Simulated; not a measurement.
A starting guess for ZnGaNO:

```
CELL_PARAMETERS angstrom
      5.48510     0.00000     0.00000
      0.00000     6.47772     0.00000
      0.00000     0.00000     5.22361
ATOMIC_POSITIONS crystal
  Zn 0.08300 0.62500 0.00000
  Zn 0.91700 0.37500 0.50000
  Zn 0.58300 0.87500 0.00000
  Zn 0.41700 0.12500 0.50000
  Ga 0.07800 0.12500 0.00000
  Ga 0.92200 0.87500 0.50000
  Ga 0.57800 0.37500 0.00000
  Ga 0.42200 0.62500 0.50000
  O  0.06800 0.11200 0.36500
  O  0.93200 0.88800 0.86500
  O  0.56800 0.38800 0.36500
  O  0.43200 0.61200 0.86500
  N  0.09500 0.64000 0.39500
  N  0.90500 0.36000 0.89500
  N  0.59500 0.86000 0.39500
  N  0.40500 0.14000 0.89500
```

**Question.** What pressure and largest force component does plane-wave PAW PBE find here?

**Answer.** 7.9 GPa and 1.03 eV/Å.

**Question.** Cell and atoms are relaxed under the start's symmetry. What changes?

**Answer.** The volume grows by 4.6 % and the energy changes by -49 meV/atom; space group Pna2_1. Structure at the end of this first relaxation, on a coarse k-mesh:
```
CELL_PARAMETERS angstrom
      5.66514     0.00000     0.00000
      0.00000     6.51440     0.00000
      0.00000     0.00000     5.26244
ATOMIC_POSITIONS crystal
  Zn 0.07552 0.61435 0.01090
  Zn 0.92448 0.38565 0.51090
  Zn 0.57552 0.88565 0.01090
  Zn 0.42448 0.11435 0.51090
  Ga 0.08216 0.13437 0.99434
  Ga 0.91784 0.86563 0.49434
  Ga 0.58216 0.36563 0.99434
  Ga 0.41784 0.63437 0.49434
  O  0.07057 0.11406 0.36676
  O  0.92943 0.88594 0.86676
  O  0.57057 0.38594 0.36676
  O  0.42943 0.61406 0.86676
  N  0.09727 0.63287 0.38800
  N  0.90273 0.36713 0.88800
  N  0.59727 0.86713 0.38800
  N  0.40273 0.13287 0.88800
```

The start of the workflow was typed in or built on a structure type; neither database checked (COD, Materials Project) lists it. Its standing as an ambient phase is unchecked. The PBE relaxation kept the symmetry of its start; whether a distortion lowers the energy is not shown.

Potentials: the earlier of the program's two PAW sets.
